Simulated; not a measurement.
W:
```yaml
crystal:
  lattice:
    - [4.94747, 0.00000, 0.00000]
    - [0.00000, 4.94747, 0.00000]
    - [0.00000, 0.00000, 26.00000]
  atoms:
    - { symbol: W, position: [0.19507, 0.69507, 0.50000] }
    - { symbol: W, position: [0.80493, 0.30493, 0.50000] }
    - { symbol: W, position: [0.30493, 0.19507, 0.50000] }
    - { symbol: W, position: [0.69507, 0.80493, 0.50000] }
```
Free-standing layer in the xy plane with vacuum along z and no interaction between images.

Relaxed with PBE.

Question: All from the unnamed program at the PBE level (PAW), unless another level is named. Give the electronic character.

Answer: metallic.

Question: What about the work function?

Answer: 5.45 eV.

Question: What about the gap with spin–orbit coupling?

Answer: none.

Space group P4/mbm. The layer was typed in or built on a layer type; whether it exists free-standing was not checked. It is flat by the symmetry kept. The PBE relaxation kept the symmetry of its start; its stability against distortions is not shown here. No spin polarisation was allowed. Spin–orbit coupling is left out wherever it is not named.

Potentials: the later of the program's two PAW sets.
